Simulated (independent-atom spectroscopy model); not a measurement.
Calculated for a thin film: kinematic factor at the mean atomic weight, Rutherford cross section in the laboratory frame with L'Ecuyer screening, area = atoms × cross section. Energy loss, isotope splitting and nuclear resonances are left out, resolution is ideal, and atoms about as light as the ion give no peak. Conditions: 2 MeV ⁷Li ions, scattering angle 165°.

Q: Which composition gives this spectrum?

```
energy (keV)  relative intensity
        1293               100.0
        1572                64.1
        1652                48.0
```

In this model the signal per atom, relative to the largest, is 0.232 for the peak at 1293, 0.668 for the peak at 1572, 1.00 for the peak at 1652.

A. Nd₂In₃Cu
B. NdInCu
C. NdIn₇Cu₅
D. NdIn₂Cu₉

A: D. Assignments: 1293 Cu, 1572 In, 1652 Nd. Intensity over signal per atom gives Cu 100.0/0.232 ≈ 430, In 64.1/0.668 ≈ 96, Nd 48.0/1.00 ≈ 48, in the ratio 9 : 2 : 1.
